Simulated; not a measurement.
Here is the system:

MoS₂:
Space group P6₃/mmc (No. 194); a = 3.1222 Å, b = 3.1222 Å, c = 12.0779 Å, α = 90.00°, β = 90.00°, γ = 120.00°

```
atom  site  symmetry       x       y       z
----  ----  --------  ------  ------  ------
Mo      2c      -6m2  0.3333  0.6667  0.2500
S       4f       3m.  0.6667  0.3333  0.1213
```

This is the LDA-relaxed structure.

Task: All from LDA (plane waves, PAW), unless another level is named. Give the static dielectric constant ε0 (ions relaxed, cell fixed).

Result: 15.6 (xx = yy), 7.46 (zz).

Task: Next, the Born charges (a third of the trace)?

Result: Mo -1.05, S +0.52 e.

Space group P6_3/mmc. The cell was relaxed with LDA under the symmetry of its start; phonons on a q-mesh show no instability. The run is not spin-polarised. A crystal of weakly bound layers computed without a dispersion correction: the cell and the soft elastic constants depend strongly on that. Scalar-relativistic: spin–orbit coupling is off unless named, which matters more the heavier the elements.

Potentials: the later of the program's two PAW sets.
